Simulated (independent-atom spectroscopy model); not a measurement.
k-ratios are calculated against notional pure-element standards by Monte Carlo with 8000 tracks; absorption is included, secondary fluorescence is not, and H to Be give no line.

**Question.** At 15 keV and take-off angle 52.5° a compound of density 3.42 g/cm³ gives the k-ratios Cs Lα 0.365, Tl Mα 0.133, Sb Lα 0.0828, Cl Kα 0.331. It holds only these elements. What is its simplest formula?

**Answer.** The composition follows by iterating the matrix correction: Cs₄TlSbCl₁₂, with mass fractions Cs 41.4 %, Tl 15.9 %, Sb 9.5 %, Cl 33.2 %. The matrix corrections, mass fraction over k-ratio, are Cs 1.13, Tl 1.20, Sb 1.15, Cl 1.00; the escaping fractions of the generated X-rays are Cs 0.90, Tl 0.80, Sb 0.86, Cl 0.82.

Run: 0.70 s of CPU time on 1 thread of Intel(R) Xeon(R) Processor @ 2.60GHz (shared host), peak memory 0.87 GiB. The time includes the standards where they had not yet been cached.
